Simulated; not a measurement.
NiMo₂B₂ (space group Immm)

```
CELL_PARAMETERS angstrom
     -1.58358     2.26134     3.52318
      1.58358    -2.26134     3.52318
      1.58358     2.26134    -3.52318
ATOMIC_POSITIONS crystal
  Ni 0.00000 0.00000 0.00000
  B  0.70344 0.50000 0.20344
  B  0.29656 0.50000 0.79656
  Mo 0.69968 0.19968 0.50000
  Mo 0.30032 0.80032 0.50000
```

This relaxed cell (volume V₀) is scaled evenly in all directions, its shape held. The atoms relax within the cell's symmetry.

These are PBEsol (plane waves to 420 eV, PAW, scalar-relativistic) values and carry that method's errors. k mesh 13×13×13 (Γ-centred), Fermi-Dirac smearing 0.05 eV. The energy includes the smearing's −TS. Compression counts positive. NiMo2B2 is run without spin polarisation. NiMo2B2 was relaxed with its symmetry unable to fall. The zero of ΔE is the relaxed starting cell.

```csv
V (Å³/atom),ΔE (kJ/mol of atoms),P (GPa)
8.478,33.8,81.1
8.801,…,58.8
9.124,10.7,…
9.447,4.5,24.4
9.770,1.1,11.2
10.093,0.0,0.0
10.416,0.9,-9.4
10.739,3.6,-17.3
11.062,…,…
11.385,12.7,-29.3
11.708,18.9,-33.8
```

Question: Some entries are withheld; supply them.

Answer: 
- 8.801, ΔE (kJ/mol of atoms): 20.3
- 9.124, P (GPa): 40.2
- 11.062, ΔE (kJ/mol of atoms): 7.6
- 11.062, P (GPa): -23.8

(A scan under strain: stresses follow from slopes of the energy per volume, elastic moduli from its curvatures.)
